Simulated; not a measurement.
## MnZnF6, settings compared

Launch command:

```bash
dft run input.yaml --threads 1 --pin off --max-ram 2560MiB --backend cpu --events-out ev --progress --plain --runs-dir out
```

Input:

```yaml
crystal:
  lattice:
    - [4.92323035, 0.0, 0.0]
    - [-2.46161518, 4.26364478, 0.0]
    - [0.0, -2.84242687, 4.56512526]
  atoms:
    - { symbol: F, position: [0.2385, 0.857, 0.7855] }
    - { symbol: F, position: [0.9285, 0.167, 0.7855] }
    - { symbol: F, position: [0.6185, 0.547, 0.7855] }
    - { symbol: F, position: [0.7615, 0.143, 0.2145] }
    - { symbol: F, position: [0.0715, 0.833, 0.2145] }
    - { symbol: F, position: [0.3815, 0.453, 0.2145] }
    - { symbol: Mn, position: [0.0, 0.0, 0.0], spin: 2.4 }
    - { symbol: Zn, position: [0.5, 0.0, 0.5] }
kpoints:
  mp_grid: { grid: [5, 5, 5], shift: [0, 0, 0] }
magnetization:
  spin_polarized: true
scf:
  occupations: { method: fermi_dirac }
hamiltonian:
  pseudopotentials: { kind: paw }
  xc: r2scan
  hubbard:
    projectors: all-electron-ortho-atomic
    sites: [{ species: Mn, l: d, u: 2.34, j: 0.84 }]
basis:
  ecutwfc: 500
output:
  forces: true
  stress: true
  eigenvalues: true
  write_density: true
  write_potential: true
  elf: true
  volumetric_format: npy
relax:
  max_steps: 40
  cell: {}
```

Origin of the cell: a known structure type with other elements, at an estimated volume, so it need not be a known compound.

The smearing width isn't typed, so it takes its default of 0.1 eV.

Output of this run (shortened):

```
SCF iter   1: F=—  HF=-12105.418914 eV  Δρ=2.88e-1  dr2=2.07e2  dr2_τ=6.08e-1  dr2_m=3.61e0  M=0.835 μB ∫|m|=1.140 μB  defer=50
SCF iter   2: F=—  HF=-12091.104068 eV  Δρ=1.15e-1  dr2=1.71e1  dr2_τ=5.92e-1  dr2_m=1.77e0  M=3.000 μB ∫|m|=3.126 μB  defer=82  κ⁻¹=1.0e0(r=1)
SCF iter   3: F=—  HF=-12088.874468 eV  Δρ=5.02e-2  dr2=5.51e0  dr2_τ=1.13e-1  dr2_m=1.49e-2  M=3.000 μB ∫|m|=3.162 μB  defer=76  κ⁻¹=1.7e-3(r=2)
SCF iter   4: F=—  HF=-12090.103794 eV  Δρ=3.01e-2  dr2=2.35e0  dr2_τ=2.40e-2  dr2_m=3.98e-2  M=3.000 μB ∫|m|=3.219 μB  defer=83
SCF iter   5: F=—  HF=-12090.199198 eV  Δρ=1.13e-2  dr2=2.70e-1  dr2_τ=7.41e-3  dr2_m=1.26e-2  M=3.000 μB ∫|m|=3.197 μB  defer=83  κ⁻¹=1.0e0(r=1)
[… 6 lines left out …]
SCF iter  12: F=—  HF=-12090.868996 eV  Δρ=1.23e-4  dr2=3.51e-5  dr2_τ=2.20e-7  dr2_m=1.34e-6  M=3.000 μB ∫|m|=3.123 μB  defer=83  κ⁻¹=7.9e-7(r=8)
SCF iter  13: F=—  HF=-12090.869039 eV  Δρ=4.36e-5  dr2=5.58e-6  dr2_τ=5.52e-8  dr2_m=3.72e-8  M=3.000 μB ∫|m|=3.122 μB  defer=83  κ⁻¹=4.1e-6(r=8)
SCF iter  14: F=—  HF=-12090.869051 eV  Δρ=2.09e-5  dr2=6.50e-7  dr2_τ=8.58e-9  dr2_m=4.07e-8  M=3.000 μB ∫|m|=3.122 μB  defer=83  κ⁻¹=1.8e-6(r=8)
SCF iter  15: F=—  HF=-12090.869051 eV  Δρ=8.07e-6  dr2=1.75e-7  dr2_τ=2.81e-9  dr2_m=1.30e-9  M=3.000 μB ∫|m|=3.122 μB  defer=83  κ⁻¹=3.6e-6(r=8)
SCF iter  16: F=-12090.869051 eV  HF=-12090.869051 eV  Δρ=4.29e-6  dr2=3.34e-8  dr2_τ=3.36e-10  dr2_m=6.02e-10  M=3.000 μB ∫|m|=3.122 μB
relax step   1: F+E_penalty+E_count = -12090.869051 eV  Δ(F+E_penalty+E_count) = +0.000e0 eV  max|allowed force component| = 9.161e-1 eV/Å  Δτ_max = 0.0000 Å  P = -5.313 GPa  Ω = 95.826 Å³  ( […]
relax step   2: F+E_penalty+E_count = -12091.249807 eV  Δ(F+E_penalty+E_count) = -3.808e-1 eV  max|allowed force component| = 3.440e-1 eV/Å  Δτ_max = 0.0828 Å  P = -3.380 GPa  Ω = 93.484 Å³ […]
relax step   3: F+E_penalty+E_count = -12091.352100 eV  Δ(F+E_penalty+E_count) = -1.023e-1 eV  max|allowed force component| = 1.491e-1 eV/Å  Δτ_max = 0.0675 Å  P = +1.314 GPa  Ω = 90.130 Å³ […]
relax step   4: F+E_penalty+E_count = -12091.363951 eV  Δ(F+E_penalty+E_count) = -1.185e-2 eV  max|allowed force component| = 3.476e-2 eV/Å  Δτ_max = 0.0147 Å  P = -0.108 GPa  Ω = 91.990 Å³ […]
relax step   5: F+E_penalty+E_count = -12091.362577 eV  Δ(F+E_penalty+E_count) = +1.375e-3 eV  max|allowed force component| = 1.291e-1 eV/Å  Δτ_max = 0.0127 Å  P = +1.063 GPa  Ω = 91.951 Å³ […]
relax step   6: F+E_penalty+E_count = -12091.364950 eV  Δ(F+E_penalty+E_count) = -9.983e-4 eV  max|allowed force component| = 2.084e-2 eV/Å  Δτ_max = 0.0061 Å  P = +0.063 GPa  Ω = 92.124 Å³ […]
relax step   7: F+E_penalty+E_count = -12091.366240 eV  Δ(F+E_penalty+E_count) = -1.290e-3 eV  max|allowed force component| = 7.785e-3 eV/Å  Δτ_max = 0.0251 Å  P = +0.117 GPa  Ω = 93.149 Å³ […]
relax step   8: F+E_penalty+E_count = -12091.366126 eV  Δ(F+E_penalty+E_count) = +1.132e-4 eV  max|allowed force component| = 6.304e-4 eV/Å  Δτ_max = 0.0037 Å  P = +0.005 GPa  Ω = 93.371 Å³ […]
relax step   9: F+E_penalty+E_count = -12091.363085 eV  Δ(F+E_penalty+E_count) = +3.042e-3 eV  max|allowed force component| = 6.467e-4 eV/Å  Δτ_max = 0.0000 Å  P = +0.026 GPa  Ω = 93.371 Å³  stress off target by 3.06e-2 GPa […]
SCF 1 converged in 16 iterations: F = -12091.363085 eV  dr2 = 2.88e-8
a single-point calculation of the run's input, under the relaxation's own `scf.mixing.negative_modes` where the relaxation goes by `scf.lower_state_search: light` itself or types `scf.max_ite […]
SCF converged after 10 iterations
Stability not checked: this state was not tested for a lower state beside it, because the mixer in use, unlike msr1, does not test its closes by its own steps (another_mixer; see scf.mixing.algorithm and scf.lower_state_search)
Magnetization: 3.0000 μB (36.0000 up, 33.0000 down)
Absolute magnetization: 3.1323 μB (∫|ρ↑−ρ↓|, with the PAW one-centre terms)
Spin contamination: 0.0102 ħ² per cell (⟨S²⟩ above its minimum at these occupations)
Per-site moments (μB) at R_I (Å): [(0.033086, 0.747408), (0.033086, 0.747408), (0.033086, 0.747408), (0.033086, 0.747408), (0.033086, 0.747408), (0.033086, 0.747408), (2.415250, 0.747408), (-0.000561, 0.830441)]
Free energy (F): -12091.363085 eV
Harris-Foulkes:  -12091.363085 eV  (|F-HF|=1.82e-11)
Internal energy: -12091.363085 eV  (E = F + TS)
E sigma→0 (E₀):  -12091.363085 eV
Entropy (-TS):   -0.000000 eV (-0.000 meV/atom)
Fermi energy:    3.601918 eV
--- Per-component energies (eV) ---
  E_band       = -724.393256
  E_kinetic    = 1671.558468
  E_local      = -8230.372945  (includes V_loc(G=0)·N_el)
  E_nonlocal   = 1300.466941
  E_hartree    = 3258.453408
  E_xc         = -704.572649
  E_vxc        = -904.922801  (∫ρ·V_xc dr)
  E_hubbard    = 0.664904  (on-site DFT+U / exact-exchange correction)
  E_vhub       = -2.214309  (the Hubbard potential's part of the band-sum identity)
  E_paw        = -4379.161050  (= ΣΔE_a)
  E_vpaw       = -1139.963427  (= ΣTr[D̂ρ^β])
  E_aug_tail   = 0.005974  (compensation charges beyond the density's cutoff)
  E_vtau       = 64.142012  (kinetic-family band-sum trace: ∫τ·v_τ [+ j·A + Jᵃ·Aᵃ] dr)
  E_ewald      = -5007.752125
  E_core_change = -0.654011  (= ΣΔE_core)
  E_smearing   = -0.000000  (= −TS)
  Σ components = -12091.363085   (vs F -12091.363085, Δ=0.00e0)
--- DFT+U+J on-site energies (Liechtenstein; fll double counting; per corrected site; eV) ---
  site 6 (l=d): U=2.3400  J=0.8400  Tr N=4.7255  E_int=17.032558  E_dc=16.367655  E_U=0.664904
--- Forces (eV/Å), atoms counted from 1 ---
  atom   1  F      0.000058     0.000647     0.000023
  atom   2  F     -0.000589    -0.000273     0.000023
  atom   3  F      0.000531    -0.000373     0.000023
  atom   4  F     -0.000058    -0.000647    -0.000023
  atom   5  F      0.000589     0.000273    -0.000023
  atom   6  F     -0.000531     0.000373    -0.000023
  atom   7  Mn     0.000000    -0.000000     0.000000
  atom   8  Zn    -0.000000     0.000000     0.000000
  max |Σ_I F_I| component: 5.69e-19 eV/Å
--- Stress (GPa, compression-positive) ---
        0.023657       0.000077      -0.000000
       -0.000077       0.023657       0.000000
        0.000000       0.000000       0.030627
  P = ⅓ Tr σ = 0.0260 GPa (0.260 kbar)
--- Relaxed structure (8 steps of the walk, 7 accepted, 1 SCFs on fresh bases) ---
  F+E_penalty+E_count = -12091.363085 eV   max|allowed force component| = 6.467e-4 eV/Å   (the final SCF, on the basis selected at the relaxed cell)
  cell:  # Å, volume = 93.3707 Å³
    - [4.934993, 2.893e-9, 1.801e-9]
    - [-2.467497, 4.273830, -1.397e-6]
    - [5.441e-11, -2.849218, 4.426975]
  atoms:
    - { symbol: F, position: [0.233390, 0.869795, 0.763186] }
    - { symbol: F, position: [0.893390, 0.126781, 0.763186] }
    - { symbol: F, position: [0.636405, 0.529795, 0.763186] }
    - { symbol: F, position: [0.766610, 0.130205, 0.236814] }
    - { symbol: F, position: [0.106610, 0.873219, 0.236814] }
    - { symbol: F, position: [0.363595, 0.470205, 0.236814] }
    - { symbol: Mn, position: [3.571e-19, -2.547e-19, -5.633e-19] }
    - { symbol: Zn, position: [0.5, 5.551e-17, 0.500000] }
```

The same input was run again with these changes:

1. `basis.ecutwfc` 500 → "700 eV"; `accuracy` default → medium
2. `crystal.symmetry` default → { detect: false }
3. `scf.eigensolver.kind` default → davidson; `basis.precision` default → f64
4. `total_charge` default → -4; `scf.max_iter` default → 100

```json
{"run": "base", "end": "converged", "SCF iterations": "110", "volume (Å³/atom)": "11.67", "max force component (eV/Å)": "0.001", "gap on mesh (eV)": "3.58", "moment (μB)": "3.00", "ΔE(σ→0) (meV/atom)": "0"}
{"run": "1", "end": "converged", "SCF iterations": "86", "volume (Å³/atom)": "11.67", "max force component (eV/Å)": "0.003", "gap on mesh (eV)": "3.58", "moment (μB)": "3.00", "ΔE(σ→0) (meV/atom)": "-5.79"}
{"run": "2", "end": "converged", "SCF iterations": "85", "volume (Å³/atom)": "11.67", "max force component (eV/Å)": "0.001", "gap on mesh (eV)": "3.58", "moment (μB)": "3.00", "ΔE(σ→0) (meV/atom)": "0.00"}
{"run": "3", "end": "converged", "SCF iterations": "116", "volume (Å³/atom)": "11.67", "max force component (eV/Å)": "0.000", "gap on mesh (eV)": "3.58", "moment (μB)": "3.00", "ΔE(σ→0) (meV/atom)": "0.00"}
{"run": "4", "end": "SCF not converged", "SCF iterations": "131", "volume (Å³/atom)": "–", "max force component (eV/Å)": "–", "gap on mesh (eV)": "–", "moment (μB)": "–", "ΔE(σ→0) (meV/atom)": "–"}
```

Energies are compared only where functional, datasets, charge and starting cell are the same.

Caveats of the base run: one start, so the magnetic state may not be the lowest; the end state was compared with a single point and may differ; the relaxation held the start's symmetry, so the end may be a saddle point.

Run 2: the displaced walk ended near the symmetry of the start; the program displaced the start to leave a saddle point.

Time of the base run: 4.2 min on 1 thread of Intel(R) Xeon(R) 6975P-C (Granite Rapids) (shared host), peak memory 0.89 GiB, from the program's own first density.
